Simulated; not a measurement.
Q: Monolayer Ag2Pt (P6/mmm in the vacuum cell, 3 atoms; Ag with 6 neighbours, Pt with 6 neighbours) is relaxed with r²SCAN+D4 (plane waves, PAW). What in-plane lattice and thickness result?

A: a = 4.637 Å; 0.00 Å between the outermost nuclei.

Electronic character: metallic. Work function: 5.91 eV. Gap with spin–orbit coupling: none.

The layer was typed in or built on a layer type; whether it exists free-standing was not checked. It is flat by the symmetry kept. The cell was relaxed with r²SCAN+D4 under the symmetry of its start; whether a distortion lowers the energy is not shown. No spin polarisation was allowed. The pairwise dispersion correction was not fitted to metals. Scalar-relativistic: spin–orbit coupling is off unless named, which matters more the heavier the elements.

Potentials: the later of the program's two PAW sets.
